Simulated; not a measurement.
Zr (bcc (W type), space group No. 229) at seven volumes, the unnamed program at the PBE level (PAW), scaled uniformly. One row is withheld.

```csv
V (Å³/atom),P (GPa)
20.780,9.48
21.466,5.96
22.151,2.80
22.836,0.00
23.521,-2.48
24.206,?
24.891,-6.63
```

Q: Fit the shown pressures and predict the withheld one.

A: P = (3/2)B₀(x^(7/2) − x^(5/2))[1 + (3/4)(B′ − 4)(x − 1)] with x = (V₀/V)^(2/3). Least squares on the six rows gives V₀ = 22.838 Å³/atom, B₀ = 87.7 GPa, B′ = 2.95. At V = 24.206, x = 0.9620 and P = -4.68 GPa. The run itself gave -4.68 GPa.

Space group Im-3m (bcc (W type)). This is a known high-temperature phase of the composition, computed here at zero pressure and temperature. Symmetry was held in the PBE relaxation. At this level the phase is mechanically unstable. No spin polarisation was allowed.

Potentials: the later of the program's two PAW sets.
